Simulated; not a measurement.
**Is this BaTl stable against decomposition?**

Computed with an electronic-structure code, DFT PBE, scalar-relativistic, plane waves, PAW. All cells share a 420 eV cutoff and Γ-centred k meshes spaced at most about 0.3 Å⁻¹ (about 0.25 or finer for metals, 2π included). No spin polarisation.

Formation energies are uncorrected and refer to the elements' standard structures at the same level.

All energies are static (0 K, no zero-point motion). These runs have no spin–orbit coupling, which can matter for Tl.

The competitors are the elements and 2 reference phases of this chemical system (from databases or known types: BaTl2, BaTl4), relaxed at the same level; other known phases may be missing.

The candidate was reached from: random cell.

```cif
data_structure
_symmetry_space_group_name_H-M 'P 1'
_symmetry_Int_Tables_number 1
_cell_length_a 5.1333
_cell_length_b 5.1333
_cell_length_c 5.1333
_cell_angle_alpha 60.000
_cell_angle_beta 60.000
_cell_angle_gamma 60.000
_cell_volume 95.65
loop_
_atom_site_label
_atom_site_type_symbol
_atom_site_fract_x
_atom_site_fract_y
_atom_site_fract_z
_atom_site_occupancy
Ba1 Ba 0.50000 0.50000 0.50000 1
Tl1 Tl 0.00000 0.00000 0.00000 1
```

The lowest competing mixture at this composition:

```
phase         space group             source  share of atoms  ΔE_f (eV/atom)
   Ba                   -            element          0.2500         -0.0014
BaTl2  P6_3/mmc (No. 194)  Materials Project          0.7500          -0.402
```

The lowest database cell of Ba (-0.0014) lies slightly below the reference, hence the non-zero entry.

Question: What are the hull's energy here, the candidate's formation energy and its margin?

Answer: The hull lies at -0.302 eV/atom, the weighted sum of the last column. The candidate has -0.117 eV/atom, which is 185 meV/atom above it (184 meV/atom from unrounded values). The candidate matches no cell in the subsets of the Crystallography Open Database and the Materials Project at hand. It is metastable at best. Whether it is a true minimum wasn't tested by phonons. It has the rock salt type.
